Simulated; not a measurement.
A run. Input:

Input:
```yaml
crystal:
  lattice:
    - [2.6210112189, 1.5132415328, 4.9560423291]
    - [-2.6210112189, 1.5132415328, 4.9560423291]
    - [0.0, -3.0264830656, 4.9560423291]
  atoms:
    - { symbol: Ca, position: [0.0, 0.0, 0.0] }
    - { symbol: Sn, position: [0.5, 0.5, 0.5] }
    - { symbol: F, position: [0.5956303823, 0.265583481, 0.8709368575] }
    - { symbol: F, position: [0.4043696177, 0.734416519, 0.1290631425] }
    - { symbol: F, position: [0.265583481, 0.8709368575, 0.5956303823] }
    - { symbol: F, position: [0.734416519, 0.1290631425, 0.4043696177] }
    - { symbol: F, position: [0.8709368575, 0.5956303823, 0.265583481] }
    - { symbol: F, position: [0.1290631425, 0.4043696177, 0.734416519] }
kpoints:
  mp_grid: { grid: [7, 7, 7] }
  band_path:
    path:
      - [[0.0, 0.0, 0.0], [0.5, 0.5, 0.5], [0.7711813156, 0.2288186844, 0.5]]  # Γ-T-H_2
      - [[0.5, -0.2288186844, 0.2288186844], [0.5, 0.0, 0.0], [0.0, 0.0, 0.0], [0.3644093422, -0.3644093422, 0.0]]  # H_0-L-Γ-S_0
      - [[0.6355906578, 0.0, 0.3644093422], [0.5, 0.0, 0.5], [0.0, 0.0, 0.0]]  # S_2-F-Γ
      - [VBM, CBM]
    npoints: 16
basis: { xc_grid: 2 }
hamiltonian:
  xc: lda
  pseudopotentials: { kind: paw }
scf:
  n_extra_bands: 16
  convergence: { dr2_threshold: 0.0000000001 }
  occupations: { method: fixed }
checkpoint: { write: static.run }
output:
  forces: true
  stress: true
  eigenvalues: true
  cutoff_correction: 700 eV
  dos:
    e_range: [-15.0, 12.0]
    de: 0.05
    nscf_kmesh: { grid: [10, 10, 10] }
    projected: { site_lists: { cell: [Ca, F, Sn] } }
```

Output (shortened):

```
Pseudopotential: Ca, paw, valence charge 10
Pseudopotential: Sn, paw, valence charge 14
Pseudopotential: F, paw, valence charge 7
Functional definition: SPW92
Crystal: 8 atoms, lattice volume = 117.941 Å³
Basis set: ecut = 420 eV, 2297 PW (Γ), exchange–correlation on 80×80×80 points (8 copies of the dense FFT grid, shifted against one another)
Bands: 49, of which v1, the nominal top of the filled ones, is band 33 counted from 1 (32 counted from 0)
Symmetry: 6 space group operations
Space group: R-3 (ITA 148), of the structure as read, at distance tolerance 4.9e-5 Å
k-points: 60 of 343
SCF iter   1: F=—  HF=-12422.430545 eV  |F-HF|=—  |Δ(HF+E_count)|=         —  Δρ=1.86e-2  dr2=2.91e-1  ethr=1.77e-3  ⟨swp⟩=5.6  Hψ=11594  notcnv=0  defer=772
preconditioner: auto → Resta (q_TF=auto, 2.477 Å⁻¹)
SCF iter   2: F=—  HF=-12422.345961 eV  |F-HF|=—  |Δ(HF+E_count)|=   8.46e-2  Δρ=5.08e-3  dr2=9.25e-3  ethr=4.41e-4  ⟨swp⟩=2.0  Hψ=4568  notcnv=0  defer=794
SCF iter   3: F=—  HF=-12422.342843 eV  |F-HF|=—  |Δ(HF+E_count)|=   3.12e-3  Δρ=1.91e-3  dr2=2.26e-3  ethr=1.40e-5  ⟨swp⟩=2.7  Hψ=4128  notcnv=0  defer=838
SCF iter   4: F=—  HF=-12422.342191 eV  |F-HF|=—  |Δ(HF+E_count)|=   6.52e-4  Δρ=4.95e-4  dr2=1.75e-4  ethr=3.43e-6  ⟨swp⟩=2.0  Hψ=2504  notcnv=0  defer=838
SCF iter   5: F=—  HF=-12422.342158 eV  |F-HF|=—  |Δ(HF+E_count)|=   3.36e-5  Δρ=6.32e-5  dr2=3.34e-6  ethr=2.65e-7  ⟨swp⟩=2.2  Hψ=4316  notcnv=0  defer=830
SCF iter   6: F=—  HF=-12422.342161 eV  |F-HF|=—  |Δ(HF+E_count)|=   3.02e-6  Δρ=1.17e-5  dr2=1.65e-7  ethr=5.06e-9  ⟨swp⟩=2.2  Hψ=4118  notcnv=0  defer=700
SCF iter   7: F=—  HF=-12422.342161 eV  |F-HF|=—  |Δ(HF+E_count)|=   5.03e-8  Δρ=2.12e-6  dr2=4.34e-9  ethr=2.49e-10  ⟨swp⟩=2.0  Hψ=3821  notcnv=0  defer=701
SCF iter   8: F=—  HF=-12422.342161 eV  |F-HF|=—  |Δ(HF+E_count)|=   2.60e-9  Δρ=3.40e-7  dr2=1.73e-10  ethr=6.57e-12  ⟨swp⟩=2.0  Hψ=3567  notcnv=0  defer=701
SCF iter   9: F=-12422.342161 eV  HF=-12422.342161 eV  |F-HF|=3.64e-12  |Δ(HF+E_count)|=  1.20e-10  Δρ=8.34e-8  dr2=8.89e-12  ethr=1.00e-12  ⟨swp⟩=14.6  Hψ=19096  notcnv=0
SCF 1 converged in 9 iterations: F = -12422.342161 eV  dr2 = 8.89e-12
NSCF: frozen V_eff on 40 k-points
NSCF: frozen V_eff on 40 k-points
NSCF: frozen V_eff on 40 k-points
NSCF: frozen V_eff on 40 k-points
NSCF: frozen V_eff on 27 k-points
NSCF: frozen V_eff on 10 k-points
NSCF: frozen V_eff on 17 k-points
NSCF: frozen V_eff on 17 k-points
NSCF: frozen V_eff on 9 k-points
NSCF: frozen V_eff on 132 k-points
NSCF: frozen V_eff on 172 k-points
SCF converged after 9 iterations
Free energy (F): -12422.342161 eV
Harris-Foulkes:  -12422.342161 eV  (|F-HF|=3.64e-12)
Internal energy: -12422.342161 eV  (E = F + TS)
E sigma→0 (E₀):  -12422.342161 eV
Estimated correction to a cutoff of 700 eV: -0.057175 eV
Fermi energy:    0.577123 eV
--- Per-component energies (eV) ---
  E_band       = -584.164324
  E_kinetic    = 1700.265950
  E_local      = -5911.785932  (includes V_loc(G=0)·N_el)
  E_nonlocal   = 497.561178
  E_hartree    = 2422.336735
  E_xc         = -977.328736
  E_vxc        = -869.312787  (∫ρ·V_xc dr)
  E_paw        = -5950.875773  (= ΣΔE_a)
  E_vpaw       = -845.578340  (= ΣTr[D̂ρ^β])
  E_aug_tail   = 0.012111  (compensation charges beyond the density's cutoff)
  E_ewald      = -4203.915267
  E_core_change = 1.387574  (= ΣΔE_core)
  E_smearing   =  0.000000  (= −TS)
  E_closure    = 0.000000  (closes the sum)
  Σ components = -12422.342161   (vs F -12422.342161, Δ=0.00e0)
  [band-id]    e_kinetic+e_local+e_nonlocal+2·e_hartree+e_vxc+e_vpaw+e_augmentation_tail = -584.164351   (vs E_band -584.164324, Δ=-2.75e-5)
--- Forces (eV/Å), atoms counted from 1 ---
  atom   1  Ca     0.00000000     0.00000000     0.00000000
  atom   2  Sn     0.00000000     0.00000000     0.00000000
  atom   3  F      0.00004910    -0.00103193    -0.00101499
  atom   4  F     -0.00004910     0.00103193     0.00101499
  atom   5  F     -0.00091823     0.00047344    -0.00101499
  atom   6  F      0.00091823    -0.00047344     0.00101499
  atom   7  F      0.00086913     0.00055849    -0.00101499
  atom   8  F     -0.00086913    -0.00055849     0.00101499
  max |Σ_I F_I| component: 5.42e-19 eV/Å
--- Stress (GPa, compression-positive) ---
       -0.007838       0.000000       0.000000
        0.000000      -0.007838       0.000000
        0.000000       0.000000      -0.000155
  P = ⅓ Tr σ = -0.0053 GPa (-0.053 kbar)
--- Band table (eV; the first three rows and the last of 60) ---
  k-point 0: bands = ["-34.1517", "-19.7975", "-19.7975", "-19.4671", "-19.0701", "-18.9467", "-18.9467", "-17.1375", "-17.1375", "-17.1285", "-15.9398", "-15.9398", "-15.2400", "-15.2400", "-15.1855", "-4.6357", "-2.1472", "-2.1472", "-2.0364", "-1.1292", …
  k-point 1: bands = ["-34.1517", "-19.8212", "-19.8156", "-19.4821", "-19.0215", "-18.9287", "-18.9114", "-17.1376", "-17.1373", "-17.1282", "-16.0465", "-16.0452", "-15.2464", "-15.1487", "-15.1001", "-4.6033", "-2.2146", "-2.1766", "-2.1109", "-1.0586", …
  k-point 2: bands = ["-34.1515", "-19.8675", "-19.8535", "-19.5087", "-18.9219", "-18.8860", "-18.8368", "-17.1381", "-17.1371", "-17.1275", "-16.2396", "-16.2298", "-15.2699", "-14.9970", "-14.9483", "-4.5239", "-2.3866", "-2.2450", "-2.1962", "-0.9592", …
  k-point 59: bands = ["-34.1515", "-19.8713", "-19.8531", "-19.5728", "-18.9269", "-18.8190", "-18.7848", "-17.1380", "-17.1377", "-17.1283", "-16.3444", "-16.2635", "-15.2423", "-14.9664", "-14.9050", "-4.4288", "-2.4179", "-2.3426", "-2.1910", "-0.8002", …
```

Cost: around 2.9 core-minutes (rough) on shared cores.

The workflow started from a Materials Project entry (that database holds measured and hypothetical structures alike); the Crystallography Open Database copy checked does not list it. Its standing as an ambient phase is unchecked. The LDA relaxation kept the symmetry of its start; its stability against distortions is not shown here. Scalar-relativistic: spin–orbit coupling is off unless named, which matters more the heavier the elements.

Potentials: the later of the program's two PAW sets.

The program is a plane-wave DFT code.
